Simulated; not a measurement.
TiOF2:
```yaml
crystal:
  lattice:
    - [4.92373, 0.00000, 0.00000]
    - [0.00000, 9.02867, 0.00000]
    - [-2.46105, 0.00000, 4.40867]
  atoms:
    - { symbol: Ti, position: [0.12275, 0.56255, 0.19240] }
    - { symbol: Ti, position: [0.87725, 0.06255, 0.80760] }
    - { symbol: Ti, position: [0.56966, 0.81737, 0.19259] }
    - { symbol: Ti, position: [0.43034, 0.31737, 0.80741] }
    - { symbol: O, position: [0.80339, 0.93993, 0.50007] }
    - { symbol: O, position: [0.19661, 0.43993, 0.49993] }
    - { symbol: O, position: [0.85082, 0.68991, 0.20183] }
    - { symbol: O, position: [0.14918, 0.18991, 0.79817] }
    - { symbol: F, position: [0.55898, 0.93277, 0.87480] }
    - { symbol: F, position: [0.44102, 0.43277, 0.12520] }
    - { symbol: F, position: [0.81577, 0.44712, 0.87465] }
    - { symbol: F, position: [0.18423, 0.94712, 0.12535] }
    - { symbol: F, position: [0.79282, 0.18995, 0.08560] }
    - { symbol: F, position: [0.20718, 0.68995, 0.91440] }
    - { symbol: F, position: [0.47873, 0.68996, 0.45772] }
    - { symbol: F, position: [0.52127, 0.18996, 0.54228] }
```

Relaxed with r²SCAN+D4. Special points in fractions of this cell's reciprocal vectors: Γ (0.000, 0.000, 0.000); Z (0.000, 0.500, 0.000); D (0.000, 0.500, 0.500); B (0.000, 0.000, 0.500); A (-0.500, 0.000, 0.500); E (-0.500, 0.500, 0.500); C2 (-0.500, 0.500, 0.000); Y2 (-0.500, 0.000, 0.000).

Task: List the band energies nearest the valence-band maximum at these points for plane-wave PAW r²SCAN+D4.

Result: In eV from the valence-band maximum; about four levels below and three above (degenerate sets whole), none deeper than 8.9 eV; points with the same levels are listed once.

```csv
k,below,above
Γ,-0.24 -0.23 -0.21 -0.08,3.83 3.97 4.08
Z,-0.33 -0.33 -0.03 -0.03,3.90 3.90 4.10 4.10
D,-0.25 -0.25 -0.17 -0.17,3.96 3.96 4.18 4.18
B,-0.47 -0.34 -0.05 -0.05,3.91 4.10 4.14
A,-0.46 -0.38 -0.12 -0.01,3.84 4.04 4.05
E,-0.39 -0.39 -0.09 -0.09,3.88 3.88 4.15 4.15
C2,-0.39 -0.39 -0.09 -0.09,3.89 3.89 4.15 4.15
```

Space group C222_1. The workflow started from a Materials Project entry (that database holds measured and hypothetical structures alike); the Crystallography Open Database copy checked does not list it. Its standing as an ambient phase is unchecked. The r²SCAN+D4 relaxation kept the symmetry of its start; whether a distortion lowers the energy is not shown. No spin polarisation was allowed. Point labels and valley counts follow the cell and symmetry of the run, lower than the named group.

Potentials: the later of the program's two PAW sets.
